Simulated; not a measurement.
### Question
WS$_{2}$ in space group R3m (No. 160; W on 3a, S on 3a, S on 3a) is relaxed with DFT-LDA with PAW potentials. What lattice parameters of the conventional cell result?

### Answer
a = 3.130 Å, c = 18.178 Å.

### Question
Give the free coordinates with the occupied sites.

### Answer
In one choice of origin and axes:

```csv
atom,site,symmetry,x,y,z
W,3a,3m,0.0000,0.0000,0.0007
S,3a,3m,0.0000,0.0000,0.4199
S,3a,3m,0.0000,0.0000,0.2482
```

### Question
Is it a metal or does it have a gap at this level?

### Answer
A gap of 0.86 eV, indirect.

The workflow started from a Materials Project entry (that database holds measured and hypothetical structures alike); the Crystallography Open Database files this formula in space group No. 160, but the cells were not matched. It is not the phase usual at ambient conditions (space group No. 194). The cell was relaxed with LDA under the symmetry of its start; whether a distortion lowers the energy is not shown. No spin polarisation was allowed. A crystal of weakly bound layers computed without a dispersion correction: the cell and the soft elastic constants depend strongly on that. Scalar-relativistic: spin–orbit coupling is off unless named, which matters more the heavier the elements.

Potentials: the earlier of the program's two PAW sets. The files were generated under PBE; for other functionals the program regenerates the frozen cores, and for LDA and PBEsol the local potential too.
